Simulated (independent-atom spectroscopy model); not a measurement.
Simulated without chemical shifts from Dirac-Slater cross sections, dipole angular factors and TPP-2M paths; analyser transmission is flat. The TPP-2M gap parameter is set to 0, which shortens the paths if the solid is an insulator. At this photon energy non-dipole terms are ignored and TPP-2M is extrapolated. Listed are full shells bound by more than 14 eV, with kinetic energy above 150 eV and area above 1 % of the strongest (a doublet is listed only if both partners pass the cuts on binding and kinetic energy, and then whole if its stronger partner passes 1 %); Auger lines and the 2s levels of N, O and F are left out, and shallow levels are bands in real solids. Conditions: photon energy 9251.7 eV, 54.7° between source and analyser; density 4.552 g/cm³.

Question: Every element of the compound shows at least one peak. Which elements are present, and in what ratio?

```
binding energy (eV)  relative intensity
               48.9                 1.2
               50.6                0.88
              123.0                 8.5
              159.5                 1.2
              186.0                 4.6
              619.3                 7.0
              630.8                 5.1
              875.0                25.8
              931.0                15.0
             1072.0                19.1
             1116.4                 4.2
             1143.2                 2.3
             1299.0                 7.3
             4557.0               100.0
             4852.0                55.9
             5188.0                50.8
```

In this model the signal per atom, relative to the largest, is 1.00 for the peak at 4557.0, 0.220 for the peak at 1299.0.

Answer: GaI₃. Assignments: 48.9 I 4d5/2, 50.6 I 4d3/2, 123.0 I 4p, 159.5 Ga 3s, 186.0 I 4s, 619.3 I 3d5/2, 630.8 I 3d3/2, 875.0 I 3p3/2, 931.0 I 3p1/2, 1072.0 I 3s, 1116.4 Ga 2p3/2, 1143.2 Ga 2p1/2, 1299.0 Ga 2s, 4557.0 I 2p3/2, 4852.0 I 2p1/2, 5188.0 I 2s. Intensity over signal per atom gives I 100.0/1.00 ≈ 100, Ga 7.3/0.220 ≈ 33, in the ratio 3 : 1.
